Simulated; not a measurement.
In plane-wave PAW PBE, HfSiO4 in the tetragonal phase (I4_1/amd; Hf on 4a, Si on 4b, O on 16h) relaxes to a = 6.647 Å, c = 6.015 Å. Si has 4 nearest neighbours from 1.64 Å (tetrahedral). Its formation energy from the elements is -3.12 eV/atom, with no fitted shifts.

It is gapped at this level: 5.31 eV (indirect). Gap from PBE with spin–orbit coupling: 5.30 eV. Electrons at the band edge weigh 1.3, 6.8, 21 mₑ (principal values). The hole mass is 1.7, 1.7, 9.5 mₑ (principal values).

An equation-of-state fit gives a bulk modulus of 207 GPa.

The cell was relaxed with PBE under the symmetry of its start. No spin polarisation was allowed. The references are the lowest solids computed at this level, not always the standard phases (solids in place of the gases). Scalar-relativistic: spin–orbit coupling is off unless named, which matters more the heavier the elements.

Potentials: the earlier of the program's two PAW sets.
